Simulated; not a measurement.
Ti:
```cif
data_Ti3
_chemical_formula_sum 'Ti3'
_space_group_name_H-M_alt 'P6/mmm'
_space_group_IT_number 191
_space_group_name_Hall '-P 6 2'
_cell_length_a 4.56880
_cell_length_b 4.56880
_cell_length_c 2.82465
_cell_angle_alpha 90.000
_cell_angle_beta 90.000
_cell_angle_gamma 120.000
loop_
_atom_site_label
_atom_site_type_symbol
_atom_site_symmetry_multiplicity
_atom_site_Wyckoff_symbol
_atom_site_fract_x
_atom_site_fract_y
_atom_site_fract_z
_atom_site_occupancy
Ti1 Ti 1 a 0.00000 0.00000 0.00000 1
Ti2 Ti 2 d 0.33333 0.66667 0.50000 1
```

Relaxed with r²SCAN.

Task: Decompose the optical modes at the zone centre into irreducible representations, and say which are infrared and Raman allowed.

Result: Point group 6/mmm: Γ_opt = A2u + B1g + E1u + E2g. Infrared: A2u, E1u. Raman: E2g.

Task: Assign frequencies (DFPT, r²SCAN (plane waves, PAW)).

Result: B1g 149, E1u 161, E2g 186, A2u 234 cm⁻¹.

Subscripts of B labels follow the axes of the standard setting.

This is a known high-pressure phase of the composition, computed here at zero pressure and temperature. The cell was relaxed with r²SCAN under the symmetry of its start; whether a distortion lowers the energy is not shown. No spin polarisation was allowed. As this level gives no gap, phonon frequencies hold no LO–TO term and depend on the k-mesh and smearing (Fermi–Dirac, 0.1 eV here).

Potentials: the earlier of the program's two PAW sets. The files were generated under PBE; for other functionals the program regenerates the frozen cores, and for LDA and PBEsol the local potential too.
